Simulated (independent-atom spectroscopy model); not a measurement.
## Angle-resolved photoemission from 1.2 nm Nb₂O₅ on Si

Calculated: angle-resolved photoelectron peak ratio of a uniform film on a substrate, with effective attenuation lengths from TPP-2M inelastic mean free paths (nominal band gaps) corrected for elastic scattering by the single-scattering albedo, Dirac-Hartree-Slater cross sections, magic-angle geometry in the dipole approximation. Angles are from the surface normal. Film Nb₂O₅ (4.26 g/cm³) on Si (2.33 g/cm³), photon energy 1253.6 eV, peaks O 1s (film) and Si 2s (substrate).

Attenuation lengths: 1.36 nm for the film peak in the film, 1.93 nm for the substrate peak in the film and 2.33 nm in the substrate.

The ratio is R = R∞·[1 − exp(−d/(L_f cos θ))]/exp(−d/(L_s cos θ)), with L_f and L_s the first two lengths and R∞ = 1.862 the ratio of the bulk signals, which holds the third.

| emission angle (°) | film/substrate ratio |
| --- | --- |
| 0 | 2.03 |
| 10 | 2.07 |
| 20 | 2.20 |
| 30 | 2.44 |
| 40 | 2.87 |
| 45 | 3.20 |
| 50 | 3.66 |
| 55 | 4.32 |
